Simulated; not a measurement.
MoPd (rock salt, Fm-3m) at seven volumes, the unnamed program at the PBEsol level (PAW), scaled uniformly. One row is withheld.

```
V (Å³/atom)  P (GPa)
-----------  -------
15.496         22.60
16.007         13.76
16.518             ?
17.029          0.00
17.539         -5.31
18.050         -9.78
18.561        -13.53
```

**Question.** Fit the shown pressures and predict the withheld one.

**Answer.** P = (3/2)B₀(x^(7/2) − x^(5/2))[1 + (3/4)(B′ − 4)(x − 1)] with x = (V₀/V)^(2/3). Least squares on the six rows gives V₀ = 17.029 Å³/atom, B₀ = 192 GPa, B′ = 4.68. At V = 16.518, x = 1.0205 and P = 6.28 GPa. The run itself gave 6.30 GPa.

The start of the workflow was typed in or built on a structure type; neither database checked (COD, Materials Project) lists it. Its standing as an ambient phase is unchecked. The cell was relaxed with PBEsol under the symmetry of its start. At this level the phase is mechanically unstable. The run is not spin-polarised. Its formation energy is positive at this level, so the cell may be metastable or incomplete.

Potentials: the earlier of the program's two PAW sets. The files were generated under PBE; for other functionals the program regenerates the frozen cores, and for LDA and PBEsol the local potential too.
